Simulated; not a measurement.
LaSb:
```
LaSb
1.0
    0.00000     3.27455     3.27455
    3.27455     0.00000     3.27455
    3.27455     3.27455     0.00000
La Sb
1 1
Direct
  0.00000   0.00000   0.00000
  0.50000   0.50000   0.50000
```

Relaxed with PBE. Special points in fractions of this cell's reciprocal vectors: Γ (0.000, 0.000, 0.000); X (0.500, 0.000, 0.500); U (0.625, 0.250, 0.625); K (0.375, 0.375, 0.750); L (0.500, 0.500, 0.500); W (0.500, 0.250, 0.750).

Problem. List the band energies nearest the Fermi level at these points for plane-wave PAW PBE.

Solution. In eV from the Fermi level; about four levels below and three above (degenerate sets whole), none deeper than 8.9 eV; points with the same levels are listed once.

```json
[
 {"k": "Γ", "below": "-8.87", "above": "0.18 0.18 0.18"},
 {"k": "X", "below": "-1.51 -0.30 -0.30 -0.19", "above": "2.00 2.03 2.07 2.07"},
 {"k": "U", "below": "-8.07 -1.81 -1.48 -0.99", "above": "1.03 1.96 1.97"},
 {"k": "L", "below": "-7.64 -3.15 -1.59 -1.59", "above": "1.74 1.94 1.94"},
 {"k": "W", "below": "-8.05 -1.72 -1.38 -1.38", "above": "1.65 1.65 2.04 2.04"}
]
```

Space group Fm-3m (rock salt). The first step of the workflow began from a Materials Project structure, measured or hypothetical; the Crystallography Open Database files this formula in space group No. 225, but the cells were not matched. Whether it is the stable phase at ambient conditions was not checked. The cell was relaxed with PBE under the symmetry of its start; its stability against distortions is not shown here. Scalar-relativistic: spin–orbit coupling is off unless named, which matters more the heavier the elements.

Potentials: the later of the program's two PAW sets.
